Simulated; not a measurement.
GaSe:
```xyz
4
Lattice="1.9078 1.1015 9.1006 -1.9078 1.1015 9.1006 0.0000 -2.2030 9.1006" Properties=species:S:1:pos:R:3 pbc="T T T"
Ga     0.0000     0.0000     1.2389
Ga     0.0000     0.0000    26.0718
Se     0.0000     0.0000    20.6117
Se     0.0000     0.0000    15.7996
```

Relaxed with PBE. Special points in fractions of this cell's reciprocal vectors: Γ (0.000, 0.000, 0.000); T (0.500, 0.500, 0.500); H2 (0.824, 0.176, 0.500); H0 (0.500, -0.176, 0.176); L (0.500, 0.000, 0.000); S0 (0.338, -0.338, 0.000); S2 (0.662, 0.000, 0.338); F (0.500, 0.000, 0.500).

List the band energies nearest the valence-band maximum at these points for PBE in a plane-wave PAW code.

In eV from the valence-band maximum; about four levels below and three above (degenerate sets whole), none deeper than 8.9 eV; points with the same levels are listed once.

| k | below | above |
|---|---|---|
| Γ | -0.89 -0.89 -0.78 -0.78 -0.66 | 1.81 2.55 4.41 4.41 |
| T | -0.90 -0.90 -0.77 -0.77 -0.02 | 1.33 2.56 4.40 4.40 |
| H2 | -3.61 -2.33 -1.78 -1.65 | 2.36 2.97 4.39 |
| L | -2.15 -1.93 -1.89 -1.55 | 1.89 2.08 4.19 |
| S0 | -3.62 -2.32 -1.79 -1.64 | 2.36 2.96 4.38 |
| F | -2.17 -2.00 -1.91 -1.49 | 1.81 2.15 4.05 |

Space group R3m. The workflow started from a Materials Project entry (that database holds measured and hypothetical structures alike); the Crystallography Open Database copy checked does not list it. GaSe has several stacking polytypes; this is the rhombohedral (γ) stacking. The PBE relaxation kept the symmetry of its start; whether a distortion lowers the energy is not shown. A crystal of weakly bound layers computed without a dispersion correction: the cell and the soft elastic constants depend strongly on that. Scalar-relativistic: spin–orbit coupling is off unless named, which matters more the heavier the elements.

Potentials: the later of the program's two PAW sets.
